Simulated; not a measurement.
Zr (space group P6/mmm)

```yaml
crystal:
  lattice:
    - [4.92392, 0.00000, 0.00000]
    - [-2.46196, 4.26424, 0.00000]
    - [0.00000, 0.00000, 3.08116]
  atoms:
    - { symbol: Zr, position: [0.00000, 0.00000, 0.50000] }
    - { symbol: Zr, position: [0.33333, 0.66667, 0.00000] }
    - { symbol: Zr, position: [0.66667, 0.33333, 0.00000] }
```

The numbers are results of LDA (plane waves to 420 eV, PAW, scalar-relativistic), not measurements. DFPT wavenumbers on a 12×12×16 k mesh, in cm⁻¹ and rounded to 5; i marks imaginary ones, q is in fractions of the reciprocal vectors of the cell shown, and the three acoustic modes at Γ are left out. The relaxation of Zr began in Ibam and ended in this group. This structure of Zr comes from the Materials Project and is that of the ω phase, which forms under pressure; at ambient conditions Zr is hcp (No. 194), and at high temperature bcc (No. 229). Zr is run without spin polarisation. Zr was relaxed with its symmetry unable to fall.

**Question.** Does any mode at Γ, M = (0.5, 0.0, 0.0), A = (0.0, 0.0, 0.5), L = (0.5, 0.0, 0.5) come out imaginary?

**Answer.** No imaginary mode at these points (lowest about 60 cm⁻¹, at both Γ and L, acoustic modes at Γ aside); other wave vectors were not tested.

**Question.** List the wavenumbers at Γ, M = (0.5, 0.0, 0.0), A = (0.0, 0.0, 0.5), L = (0.5, 0.0, 0.5), with degeneracies.

**Answer.** 
| q | wavenumbers (cm⁻¹) |
|---|---|
| Γ | 60, 130 (×2), 145 (×2), 150 |
| M = (0.5, 0.0, 0.0) | 70, 75, 85, 95, 115, 120, 160, 160, 165 |
| A = (0.0, 0.0, 0.5) | 70 (×2), 95 (×2), 155 (×2), 165, 185, 195 |
| L = (0.5, 0.0, 0.5) | 60, 115, 125, 145, 145, 180, 195, 200, 205 |
